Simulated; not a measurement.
# What DFT gives for CaNi2

```
Ni Ca
1.0
     0.00000    3.98979    0.00000
     3.98979    0.00000    0.00000
     1.99489    1.99489   -4.64497
Ni Ca
2 1
Direct
  0.75000 0.25000 0.50000
  0.25000 0.75000 0.50000
  0.00000 0.00000 0.00000
```

Single point with PBEsol, no spin polarisation. Cutoff 420 eV, PAW datasets, 7×7×7 Γ-centred k mesh, gaussian filling (width 0.0102 eV).

- Electronic structure: It is a metal, with about 8.8 states/eV a cell as the mean within 0.25 eV of the Fermi level, mostly Ni d (92 %).
- Formation energy: 0.74 eV an atom against the elements' usual phases (free molecules for gases, crystals otherwise, with no correction for O₂ or N₂), so at this geometry it isn't bound against them. Relaxing would lower it.
- Contacts: Ni–Ni at 2.82 Å: least valence density 0.19 e/Å³ and ELF 0.30 there. Ni–Ca at 3.06 Å: least valence density 0.11 e/Å³ and ELF 0.11 there. These are pseudo-fields; inside the PAW spheres they differ from the all-electron ones.
- Stress: The pressure is -12.4 GPa (compression positive), so with the atoms held at these fractions the cell would first shrink. The principal stresses -15.3, -15.3, -6.5 GPa differ, so its shape would change too.
- Charges: Bader charges in e: Ca +1.27, Ni -0.63. In the mean Ca gives up most and Ni takes most.

Origin: a known structure type with other elements, at an estimated volume, so it need not be a known compound. Caveats: no spin polarisation, so a magnetic state may lie lower.

Run time: the run behind this (3 atoms in its input) took 17 s of wall time on one thread (processor not recorded). The program was a development build.
